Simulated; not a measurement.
## K3Sb: computed property card

K3Sb:
```xyz
4
Lattice="0.0000 4.2265 4.2265 4.2265 0.0000 4.2265 4.2265 4.2265 0.0000" Properties=species:S:1:pos:R:3 pbc="T T T"
K      4.2265     4.2265     4.2265
K      6.3397     6.3397     6.3397
K      2.1132     2.1132     2.1132
Sb     0.0000     0.0000     0.0000
```

Space group Fm-3m (No. 225); conventional cell a = 8.453 Å, b = 8.453 Å, c = 8.453 Å, α = 90.00°, β = 90.00°, γ = 90.00°.

Method: r²SCAN in a plane-wave PAW code. The cell and atoms are relaxed at this level. Other levels are named where they apply.

Cell and energy:

| Quantity | Result |
|---|---|
| Volume per atom | 37.75 Å³ |
| Density | 2.63 g/cm³ |
| Formation energy from the elements (no fitted shifts) | -0.54 eV/atom |

Electronic structure:

| Quantity | Value |
|---|---|
| Band gap | 1.34 eV (direct) |
| Valence-band maximum | at Γ |
| Conduction-band minimum | at Γ |
| Electron effective mass | 0.16 mₑ (isotropic) |
| Electron effective mass with spin–orbit coupling | 0.16 mₑ (isotropic) |
| Hole effective mass, band 1 of 3 at the edge | 13 along [100], 13 along [110], 5.5 along [111] (mₑ) |
| Hole effective mass, band 2 of 3 at the edge | 13 along [100], 4.2 along [110], 5.5 along [111] (mₑ) |
| Hole effective mass, band 3 of 3 at the edge | 0.21 along [100], 0.22 along [110], 0.22 along [111] (mₑ) |
| Hole effective mass with spin–orbit coupling, band 1 of 2 at the edge | 12 along [100], 6.0 along [110], 5.2 along [111] (mₑ) |
| Hole effective mass with spin–orbit coupling, band 2 of 2 at the edge | 0.27 along [100], 0.28 along [110], 0.28 along [111] (mₑ) |
| HSE06 gap on the r²SCAN cell | 1.36 eV |
| Gap with spin–orbit coupling | 1.20 eV |

Mechanics:

| Quantity | Result |
|---|---|
| Bulk modulus (Birch–Murnaghan fit) | 15.0 GPa |
| Pressure derivative B′ | 4.3 |

Charges:

| Property | Value |
|---|---|
| Bader charges | K +0.70 to +0.73, Sb -2.13 e |

The first step of the workflow began from a Materials Project structure, measured or hypothetical; the Crystallography Open Database files this formula in space group No. 225, but the cells were not matched. Whether it is the stable phase at ambient conditions was not checked. The r²SCAN relaxation kept the symmetry of its start; its stability against distortions is not shown here. The references are the lowest solids computed at this level, not always the standard phases. Scalar-relativistic: spin–orbit coupling is off unless named, which matters more the heavier the elements.

Potentials: the later of the program's two PAW sets.
